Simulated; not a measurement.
## Computed sliding energy of a bilayer: CdI2 (CdI2 type)

A bilayer cut from bulk CdI$_{2}$ (CdI2 type), in the bulk's stacking and in-plane cell, with 15 Å of vacuum. The upper layer (atoms 4 to 6) slides over the lower.

```
CELL_PARAMETERS angstrom
      4.24201     0.00000     0.00000
      2.12100     3.67369     0.00000
      0.00000     0.00000    25.28522
ATOMIC_POSITIONS crystal
  I  0.66667 0.66667 0.29568
  Cd 0.00000 0.00000 0.36449
  I  0.33333 0.33333 0.43304
  I  0.66667 0.66667 0.56696
  Cd 0.00000 0.00000 0.63551
  I  0.33333 0.33333 0.70432
```

In-plane vectors a = (4.242, 0.000) Å, b = (2.121, 3.674) Å, area 15.58 Å². The shift is s times the vector a + b (length 7.347 Å), so s = 1 restores the start. Atoms relax along the normal only. γ = [E(shift) − E(0)] / area.

Level of theory: PBE-D3(BJ) (plane waves to 420 eV, PAW, scalar-relativistic). k mesh 9×9×1 (Γ-centred), Fermi-Dirac smearing 0.05 eV. Energies are extrapolated to zero smearing. Forces were relaxed to 0.02 eV/Å only, which leaves the soft interlayer gap uncertain by some hundredths of an Å. CdI2 was relaxed with its symmetry unable to fall. Spin-orbit coupling is left out, though I is heavy. The zero of γ is zero shift.

```
shift (Å)  γ·area (meV/cell)  gap between the layers (Å)
---------  -----------------  --------------------------
0.000                    0.0                        3.39
0.612                   10.7                        3.48
1.225                   19.0                        3.53
1.837                   13.6                        3.51
2.449                    4.6                        3.44
3.061                   21.9                        3.58
3.674                   52.1                        3.83
4.286                   70.0                        4.06
4.898                   75.3                        4.12
5.511                   69.9                        4.06
6.123                   51.4                        3.82
6.735                   19.1                        3.54
```

Read from the data:

| Quantity | Result |
|---|---|
| Highest computed γ on the line | 77 mJ/m² |
| Position of the highest point | s = 0.667 |
| Local minima between the ends | s = 0.333 |
| γ at the local minimum along the line, s = 0.333 | 5 mJ/m² |
| Lower barrier from zero shift into that minimum (unstable fault energy, highest computed point) | 20 mJ/m² |
| Steepest slope dγ/d(shift) before the first maximum (spline) | 0.26 GPa |
| Stacking at the highest point | Cd above I, I above Cd, I above I |
| Stacking at the lowest point | s = 0.000, Cd above Cd, I above I |
| Rise of the interlayer gap from the lowest to the highest point | 0.7 Å |

(The slope of γ gives the shear force per area between the displaced halves; near zero shift its curvature is an elastic stiffness.)
